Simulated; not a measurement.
From the elastic tensor of CdPd to moduli and sound speeds

Level of theory: DFT PBEsol, scalar-relativistic, plane waves, PAW. Plane waves to 420 eV; Γ-centred k mesh 14×14×12; Fermi-Dirac smearing of 0.15 eV. No spin polarisation.

Symmetry: P4/mmm, No. 123, tetragonal system. The conventional cell has a = 3.008 Å, b = 3.008 Å, c = 3.643 Å, α = 90.00°, β = 90.00°, γ = 90.00°. Cd (site symmetry 4/mmm) is surrounded by 8 Pd at 2.80 Å and 4 Cd at 3.01 Å. Pd (site symmetry 4/mmm) is surrounded by 8 Cd at 2.80 Å and 4 Pd at 3.01 Å.

In a metal, frequencies and elastic constants depend on the k mesh and the smearing, soft modes and shear constants most.

Relaxed-ion constants (GPa, on the Cartesian axes of the calculation):
C11 = 185.1, C12 = 94.8, C13 = 128.6, C22 = 185.1, C23 = 128.6, C33 = 162.1, C44 = 78.2, C55 = 78.2, C66 = 46.9 GPa; the others vanish.

Density 11.020 g/cm³; 2 atoms in 32.97 Å³.

The values that follow are for a polycrystal of randomly turned grains, by Hill's mean where one number stands. In a crystal this anisotropic the Voigt and Reuss bounds lie far apart, so Hill's mean and the sound speeds and Debye temperature from it are rough.

With S = C⁻¹: B_V = (C11+C22+C33+2(C12+C13+C23))/9, G_V = (C11+C22+C33−C12−C13−C23+3(C44+C55+C66))/15, 1/B_R = S11+S22+S33+2(S12+S13+S23), 15/G_R = 4(S11+S22+S33−S12−S13−S23)+3(S44+S55+S66); Hill is their mean. Then v_l = √((B+4G/3)/ρ), v_t = √(G/ρ), v_m = [(2/v_t³+1/v_l³)/3]^(−1/3) and Θ = (ħ/k_B)·v_m·(6π²n/V)^(1/3) for n atoms in the volume V; E = 9BG/(3B+G), ν = (3B−2G)/(2(3B+G)) and A^U = 5G_V/G_R + B_V/B_R − 6.

- Bulk modulus, Voigt / Reuss / Hill: 137.3 / 137.1 / 137.2 GPa
- Shear modulus, Voigt / Reuss / Hill: 52.7 / 36.8 / 44.7 GPa
- Young's modulus: 121 GPa
- Poisson ratio: 0.353
- Pugh ratio B/G: 3.07 (over 1.75, the rule of thumb for ductile)
- Universal anisotropy index: 2.16
- Longitudinal and transverse sound speeds: 4226 and 2014 m/s
- Debye temperature from the mean sound speed: 265 K

Cost: 1 run of about 4.8 core-minutes, on Arm Neoverse V1 (shared hosts).